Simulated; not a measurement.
Problem. Monolayer WB (hexagonal MBene M2B2-type, P6/mmm in the vacuum cell, 4 atoms) is relaxed with r²SCAN+D4 (plane waves, PAW). What in-plane lattice and thickness result?

Solution. a = 3.015 Å; 2.90 Å between the outermost nuclei.

Electronic character: metallic. Work function: 4.77 eV. Gap with spin–orbit coupling: none. Bader charges: B -0.63, W +0.63 e.

The layer was typed in or built on a layer type; whether it exists free-standing was not checked. The cell was relaxed with r²SCAN+D4 under the symmetry of its start; its stability against distortions is not shown here. The run is not spin-polarised. Spin–orbit coupling is left out wherever it is not named.

Potentials: the later of the program's two PAW sets.
